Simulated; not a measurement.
Input:

Input:
```yaml
crystal:
  lattice:
    - [2.7293095328, 0.0, 0.0]
    - [-1.3646547664, 2.3636513902, 0.0]
    - [0.0, 0.0, 8.7435795752]
  atoms:
    - { symbol: Tc, position: [0.0, 0.0, 0.0] }
    - { symbol: Tc, position: [0.0, 0.0, 0.5] }
    - { symbol: Tc, position: [0.3333333333, 0.6666666667, 0.25] }
    - { symbol: Tc, position: [0.6666666667, 0.3333333333, 0.75] }
kpoints:
  mp_grid: { grid: [17, 17, 5] }
  band_path:
    path:
      - [[0.0, 0.0, 0.0], [0.5, 0.0, 0.0], [0.3333333333, 0.3333333333, 0.0], [0.0, 0.0, 0.0], [0.0, 0.0, 0.5], [0.5, 0.0, 0.5], [0.3333333333, 0.3333333333, 0.5], [0.0, 0.0, 0.5]]  # Γ-M-K-Γ-A-L-H-A
      - [[0.5, 0.0, 0.5], [0.5, 0.0, 0.0]]  # L-M
      - [[0.3333333333, 0.3333333333, 0.5], [0.3333333333, 0.3333333333, 0.0]]  # H-K
    npoints: 12
basis: { xc_grid: 2 }
hamiltonian:
  xc: pbe
  dispersion: d3bj
  pseudopotentials: { kind: paw }
scf:
  n_extra_bands: 8
  convergence: { dr2_threshold: 0.0000000001 }
  occupations: { method: gaussian, width: 0.1 }
checkpoint: { write: metal.run }
output:
  forces: true
  stress: true
  eigenvalues: true
  cutoff_correction: 700 eV
  dos:
    e_range: [-15.0, 12.0]
    de: 0.05
    nscf_kmesh: { grid: [26, 26, 7] }
    projected: { site_lists: { cell: [Tc] } }
```

Output (shortened):

```
Pseudopotential: Tc, paw, valence charge 15
Functional definition: PBE
Crystal: 4 atoms, lattice volume = 56.406 Å³
Basis set: ecut = 500 eV, 1387 PW (Γ), exchange–correlation on 40×40×128 points (8 copies of the dense FFT grid, shifted against one another)
Bands: 38, of which v1, the nominal top of the filled ones, is band 30 counted from 1 (29 counted from 0)
Symmetry: 24 space group operations
Space group: P63/mmc (ITA 194), of the structure as read, at distance tolerance 3.8e-5 Å
k-points: 99 of 1445
SCF iter   1: F=—  HF=-21595.333489 eV  |F-HF|=—  |Δ(HF+E_count)|=         —  Δρ=5.73e-2  dr2=1.73e0  ethr=3.10e-3  ⟨swp⟩=5.5  Hψ=12737  notcnv=0
preconditioner: auto → Kerker (q_TF=auto, 2.757 Å⁻¹)
SCF iter   2: F=—  HF=-21594.851998 eV  |F-HF|=—  |Δ(HF+E_count)|=   4.81e-1  Δρ=2.85e-2  dr2=4.14e-1  ethr=2.89e-3  ⟨swp⟩=3.0  Hψ=6513  notcnv=0  defer=154
SCF iter   3: F=—  HF=-21594.720648 eV  |F-HF|=—  |Δ(HF+E_count)|=   1.31e-1  Δρ=4.29e-3  dr2=4.49e-3  ethr=6.91e-4  ⟨swp⟩=3.0  Hψ=7216  notcnv=0  defer=154
SCF iter   4: F=—  HF=-21594.720683 eV  |F-HF|=—  |Δ(HF+E_count)|=   3.54e-5  Δρ=5.41e-4  dr2=1.33e-4  ethr=7.48e-6  ⟨swp⟩=1.0  Hψ=3825  notcnv=0  defer=153
SCF iter   5: F=—  HF=-21594.720665 eV  |F-HF|=—  |Δ(HF+E_count)|=   1.79e-5  Δρ=1.19e-4  dr2=6.75e-6  ethr=2.21e-7  ⟨swp⟩=2.9  Hψ=6369  notcnv=0  defer=153
SCF iter   6: F=—  HF=-21594.720663 eV  |F-HF|=—  |Δ(HF+E_count)|=   2.45e-6  Δρ=2.11e-5  dr2=2.49e-7  ethr=1.12e-8  ⟨swp⟩=2.0  Hψ=4989  notcnv=0  defer=153
SCF iter   7: F=—  HF=-21594.720663 eV  |F-HF|=—  |Δ(HF+E_count)|=   5.16e-7  Δρ=4.44e-6  dr2=8.63e-9  ethr=4.15e-10  ⟨swp⟩=2.0  Hψ=5001  notcnv=0  defer=153
SCF iter   8: F=—  HF=-21594.720663 eV  |F-HF|=—  |Δ(HF+E_count)|=  7.09e-10  Δρ=7.89e-7  dr2=2.02e-10  ethr=1.44e-11  ⟨swp⟩=2.1  Hψ=5060  notcnv=0  defer=153
SCF iter   9: F=-21594.720663 eV  HF=-21594.720663 eV  |F-HF|=7.28e-12  |Δ(HF+E_count)|=  5.82e-11  Δρ=1.45e-7  dr2=5.85e-12  ethr=1.00e-12  ⟨swp⟩=7.8  Hψ=13301  notcnv=0
SCF 1 converged in 9 iterations: F = -21594.720663 eV  dr2 = 5.85e-12
NSCF: frozen V_eff on 111 k-points
NSCF: frozen V_eff on 280 k-points
SCF converged after 9 iterations
Free energy (F): -21594.720663 eV
Harris-Foulkes:  -21594.720663 eV  (|F-HF|=7.28e-12)
Internal energy: -21594.704714 eV  (E = F + TS)
E sigma→0 (E₀):  -21594.712688 eV
Entropy (-TS):   -0.015948 eV (-3.987 meV/atom)
Estimated correction to a cutoff of 700 eV: -0.002235 eV
Fermi energy:    22.841031 eV
--- Per-component energies (eV) ---
  E_band       = -172.018251
  E_kinetic    = 2497.962116
  E_local      = -4680.545176  (includes V_loc(G=0)·N_el)
  E_nonlocal   = 1144.634233
  E_hartree    = 1264.756271
  E_xc         = -959.633608
  E_vxc        = -1182.084316  (∫ρ·V_xc dr)
  E_paw        = -13113.195632  (= ΣΔE_a)
  E_vpaw       = -481.497626  (= ΣTr[D̂ρ^β])
  E_aug_tail   = -0.000118  (compensation charges beyond the density's cutoff)
  E_ewald      = -7746.098226
  E_disp       = -2.584574  (pairwise vdW)
  E_smearing   = -0.015948  (= −TS)
  E_closure    = 0.000000  (closes the sum)
  Σ components = -21594.720663   (vs F -21594.720663, Δ=0.00e0)
  [band-id]    e_kinetic+e_local+e_nonlocal+2·e_hartree+e_vxc+e_vpaw+e_augmentation_tail = -172.018346   (vs E_band -172.018251, Δ=-9.45e-5)
--- Forces (eV/Å), atoms counted from 1 ---
  atom   1  Tc     0.00000000     0.00000000     0.00000000
  atom   2  Tc     0.00000000     0.00000000     0.00000000
  atom   3  Tc     0.00000000     0.00000000     0.00000000
  atom   4  Tc     0.00000000     0.00000000     0.00000000
  max |Σ_I F_I| component: 1.16e-18 eV/Å
--- Stress (GPa, compression-positive) ---
        0.002550       0.000000       0.000000
        0.000000       0.002550       0.000000
        0.000000       0.000000       0.005198
  P = ⅓ Tr σ = 0.0034 GPa (0.034 kbar)
--- Band table (eV; the first three rows and the last of 99) ---
  k-point 0: bands = ["-44.0684", "-43.9614", "-43.9176", "-43.8078", "-16.7266", "-16.0927", "-15.9976", "-15.5525", "-15.5525", "-15.4596", "-15.4596", "-15.4506", "-15.4506", "-15.3562", "-15.3562", "-15.3225", "15.3936", "17.2516", "17.3007", "17.3397", …
  k-point 1: bands = ["-44.0624", "-43.9847", "-43.8940", "-43.8141", "-16.6942", "-16.2644", "-15.8220", "-15.5478", "-15.5478", "-15.4857", "-15.4857", "-15.4244", "-15.4244", "-15.3610", "-15.3610", "-15.3588", "15.5063", "16.8738", "17.2856", "17.5077", …
  k-point 2: bands = ["-44.0448", "-44.0176", "-43.8604", "-43.8324", "-16.5999", "-16.4519", "-15.6242", "-15.5341", "-15.5341", "-15.5127", "-15.5127", "-15.4634", "-15.3970", "-15.3970", "-15.3751", "-15.3751", "15.8307", "16.3199", "17.3757", "17.4801", …
  k-point 98: bands = ["-43.7975", "-43.7971", "-43.7509", "-43.7504", "-16.4091", "-16.4037", "-16.3497", "-16.2878", "-16.1582", "-16.1301", "-16.0718", "-16.0232", "-15.7262", "-15.7029", "-15.6655", "-15.6075", "18.2007", "18.2329", "18.9819", "19.0692", …
```

Cost: roughly 40 core-seconds on shared cores.

Space group P6_3/mmc (dhcp (α-La type)). The workflow started from a Materials Project entry (that database holds measured and hypothetical structures alike). Its sites differ from those of the usual phase in this space group: another stacking or structure type. Symmetry was held in the PBE+D3(BJ) relaxation; whether a distortion lowers the energy is not shown. No spin polarisation was allowed. The pairwise dispersion correction was not fitted to metals. Scalar-relativistic: spin–orbit coupling is off unless named, which matters more the heavier the elements.

Potentials: the later of the program's two PAW sets.

The program is a plane-wave DFT code.
